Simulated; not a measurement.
Be₂C (fluorite or antifluorite type, Fm-3m), plane-wave PAW r²SCAN. The conduction-band minimum lies at X, with 3 equivalent valleys. Second derivatives d²E/dk² of the lowest band at one valley (eV·Å²), along Cartesian directions:

```tsv
direction	d²E/dk²
[100]	11.63
[010]	33.45
[001]	33.45
[110]	22.54
[101]	22.54
[011]	33.43
```

Find the principal effective masses, the density-of-states mass and the conductivity mass.

Off-diagonal terms follow from H_xy = H[110] − (H_xx + H_yy)/2, and m*/mₑ = 7.620 eV·Å² over each eigenvalue: 0.23, 0.23, 0.66. One valley's DOS mass (m₁m₂m₃)^(1/3) = 0.32, conductivity mass 3/(Σ 1/mᵢ) = 0.29 mₑ.

What effective density of states Nc follows at 300 K for parabolic valleys?

Nc = 2.509e19 × 3 × (0.32)^(3/2) ≈ 1.4e19 cm⁻³.

With the computed static dielectric constant 14.5 (mean of the diagonal), estimate a hydrogenic donor's binding energy and radius.

E = 13.606 eV × 0.29/14.5² ≈ 19 meV; a = 0.529 Å × ε/m* ≈ 26 Å. Semilocal masses tend to be too small where the gap is.

The cell was relaxed with r²SCAN under the symmetry of its start; phonons on a q-mesh show no instability.

Potentials: the later of the program's two PAW sets.
